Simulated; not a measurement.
Computed properties of GaSb

GaSb (CsCl type, Pm-3m), a = b = c = 3.5365 Å, α = β = γ = 90.00°.

Space group Pm-3m (No. 221), CsCl type; conventional cell a = 3.5365 Å, b = 3.5365 Å, c = 3.5365 Å, α = 90.00°, β = 90.00°, γ = 90.00°.

Method: PBEsol (plane waves, PAW). Structure relaxed to zero pressure with the same functional. Other levels are named where they apply.

### Cell and energy

- Volume per atom: 22.12 Å³
- Density: 7.19 g/cm³
- Formation energy from the elements (no fitted shifts): 0.11 eV/atom

### Electronic structure

- Electronic character = metallic (no gap)
- Density of states at the Fermi level = 0.53 states/eV per atom (mean over ±0.08 eV)
- Gap with spin–orbit coupling = none (metallic)

### Mechanics

- Bulk modulus (Birch–Murnaghan fit): 61.1 GPa
- Pressure derivative B′: 5.8
- Elastic constants (relaxed ions, GPa): C11 = 52.8, C12 = 65.6, C44 = 15.1
- Mechanical stability: unstable (C has a negative eigenvalue)

### Phonons

- Highest zone-centre frequency = 97 cm⁻¹
- Zone-centre stability = no imaginary mode at Γ

The cell is a constructed one: a structure type filled with these elements; neither database checked (COD, Materials Project) lists it. It is not the phase usual at ambient conditions (space group No. 216). Symmetry was held in the PBEsol relaxation. As this level gives no gap, shear constants depend on the k-mesh and smearing (Fermi–Dirac, 0.1 eV here). As this level gives no gap, phonon frequencies hold no LO–TO term and depend on the k-mesh and smearing (Fermi–Dirac, 0.1 eV here). On the denser mesh and wider smearing of the elastic run this cell carries a stress of 0.3 GPa. The references are the lowest solids computed at this level, not always the standard phases. Spin–orbit coupling is left out wherever it is not named.

Potentials: the earlier of the program's two PAW sets. The files were generated under PBE; for other functionals the program regenerates the frozen cores, and for LDA and PBEsol the local potential too.
